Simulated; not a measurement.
## Mg2Cd3S2 and its competing phases

Method: DFT PBE, scalar-relativistic, plane waves, PAW. All cells share a 420 eV cutoff and Γ-centred k meshes spaced about 0.3 Å⁻¹ or finer (0.25 for metals, 2π included). No spin polarisation.

The zero of energy is the elements' standard structures at the same level; no fitted shifts are applied.

All energies are static (0 K, no zero-point motion). The reference form of S is held partly by dispersion forces, which this level lacks.

The competitors are the elements and 16 reference phases of this chemical system (from databases or known types, among them Cd2S, CdS, CdS2, Mg15Cd, Mg2Cd, Mg3Cd, Mg5Cd, Mg7Cd), relaxed at the same level; other known phases may be missing.

The candidate was reached from: a cell proposed by chemical analogy.

```
Mg Cd S
1.0
    -1.77543    1.77543   14.02841
     1.77543   -1.77543   14.02841
     1.77543    1.77543  -14.02841
Mg Cd S
2 3 2
Direct
  0.20898 0.20898 0.00000
  0.79102 0.79102 0.00000
  0.56770 0.56770 0.00000
  0.43230 0.43230 0.00000
  0.00000 0.00000 0.00000
  0.69872 0.69872 0.00000
  0.30128 0.30128 0.00000
```

The lowest competing mixture at this composition:

```tsv
phase	space group	source	share of atoms	ΔE_f (eV/atom)
Cd	-	element	0.4286	-0.0060
MgS	Fm-3m (No. 225)	textbook type	0.5714	-1.444
```

The lowest database cell of Cd (-0.0060) lies slightly below the reference, hence the non-zero entry.

Question: What are the hull's energy here, the candidate's formation energy and its margin?

Answer: The hull lies at -0.828 eV/atom, the weighted sum of the last column. The candidate has -0.630 eV/atom, which is 198 meV/atom above it (197 meV/atom from unrounded values). The candidate matches no cell in the subsets of the Crystallography Open Database and the Materials Project at hand. It is metastable at best. Phonons aren't part of this comparison.
